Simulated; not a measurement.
The relaxed structure here is a generated cell of ZnS: the first start was made by placing the elements on the sites of a structure type, and the end was not matched to a known phase here, so it may be hypothetical. Known forms of ZnS include space group No. 186, 216.

One stationary structure of ZnS. Space group I4/mcm (No. 140). All values below come from r2SCAN (plane waves to 500 eV, PAW, scalar-relativistic).

Space group I4/mcm (No. 140); a = b = 6.6680 Å, c = 6.3914 Å, α = β = γ = 90.00°

```
atom  site  symmetry       x       y       z
----  ----  --------  ------  ------  ------
S       4a       422  0.0000  0.0000  0.2500
S       4b      -42m  0.0000  0.5000  0.2500
Zn      8h      m.2m  0.1831  0.3169  0.0000
```
(The calculation used a cell of 8 atoms; values per cell refer to that cell.)

For ZnS, the volume per atom is 17.76 Å³ and the band gap is no gap (metallic). The density of states at the Fermi level comes out as about 0.34 states/eV/atom (0.05 eV Fermi–Dirac broadening, 10×10×10 k-mesh). The shortest distances is S–Zn 2.35 Å; S–S 3.20 Å; Zn–Zn 3.44 Å and the k-mesh comes out as 10×10×10.

Band energies at high-symmetry points (eV from the Fermi level; labels of this space group; no spin-orbit coupling), from −5 eV up to 4.2 eV:

| point | energies |
|---|---|
| Γ | -4.75 -4.75 -4.62 -1.90 -1.90 -1.30 -1.10 -0.59 -0.59 -0.36 0.09 0.09 0.45 |
| X | -4.85 -4.31 -4.00 -3.35 -3.15 -2.46 -2.33 -1.58 -0.77 0.15 1.26 1.55 2.44 2.99 3.47 3.87 |
| M | -3.48 -2.94 -2.94 -0.82 -0.82 -0.79 -0.45 -0.45 0.31 1.90 1.90 2.37 2.72 4.09 4.16 |
| Z | -3.47 -2.96 -2.96 -0.83 -0.81 -0.81 -0.45 -0.45 0.27 1.93 1.93 2.23 2.87 4.02 4.11 |
| Z0 | -3.47 -2.96 -2.96 -0.83 -0.81 -0.81 -0.45 -0.45 0.27 1.93 1.93 2.23 2.87 4.02 4.11 |
| P | -4.70 -4.70 -4.31 -4.31 -3.19 -3.19 -3.14 -3.14 -2.61 -2.61 -2.54 -2.54 2.70 2.70 2.72 2.72 |
| N | -4.52 -4.52 -3.83 -3.83 -2.75 -2.75 -2.12 -2.12 -0.71 -0.71 1.59 1.59 2.79 2.79 4.10 4.10 |

The calculation was run without spin polarisation, so magnetic order was not tested.

The run could not lose the symmetry of its start: the end is stationary, and may be a saddle point rather than a minimum.
